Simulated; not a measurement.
In PBE (plane waves, PAW), Ti2N in the anti-rutile structure (P4_2/mnm) relaxes to a = 4.953 Å, c = 3.034 Å. N has 6 nearest neighbours from 2.08 Å (octahedral). Its formation energy from the elements is -1.31 eV/atom, with no fitted shifts.

Electronic character: metallic (no gap).

The first step of the workflow began from a Materials Project structure, measured or hypothetical; the Crystallography Open Database files this formula in space group No. 136, but the cells were not matched. Whether it is the stable phase at ambient conditions was not checked. The cell was relaxed with PBE under the symmetry of its start; its stability against distortions is not shown here. No spin polarisation was allowed. The references are the lowest solids computed at this level, not always the standard phases (solids in place of the gases).

Potentials: the later of the program's two PAW sets.
